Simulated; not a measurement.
Crystals of one structure type (fluorite) and one family of elements, relaxed and computed with PBE in a plane-wave PAW code.

| crystal | V (Å³/atom) | B₀ by P(V) fit (GPa) |
|---|---|---|
| TiSi2 | 17.54 | ? |
| HfSi2 | 20.41 | 86.7 |
| ZrSi2 | 20.73 | 81.0 |
| HfGe2 | 22.38 | 76.8 |
| ZrGe2 | 22.67 | 75.3 |

**Question.** Fit a straight line to ln B₀ against ln V and predict the withheld value.

**Answer.** Least squares on the 4 shown rows: ln B₀ = -1.12 × ln V + (7.817), with a scatter of 2 %. For TiSi2 this gives 100. The run itself gave 87.5, outside the scatter of the fitted rows. But TiSi2 lies well below their volumes (20.41 to 22.67 Å³/atom), so this is an extrapolation from four points with an uncertain slope, and the miss alone doesn't show that TiSi2 is a special case.

Constructed cells (a structure type filled with these elements, in neither database checked): TiSi2, fluorite; HfSi2, fluorite; ZrSi2, fluorite; HfGe2, fluorite; ZrGe2, fluorite. None of the five compounds has fluorite as its usual ambient phase. All cells were relaxed under the symmetry of their starts (and spin orders); stability against distortions was not tested throughout. Rows with no word on spin ran without spin polarisation. Spin–orbit coupling is left out wherever it is not named.

Potentials: the later of the program's two PAW sets.
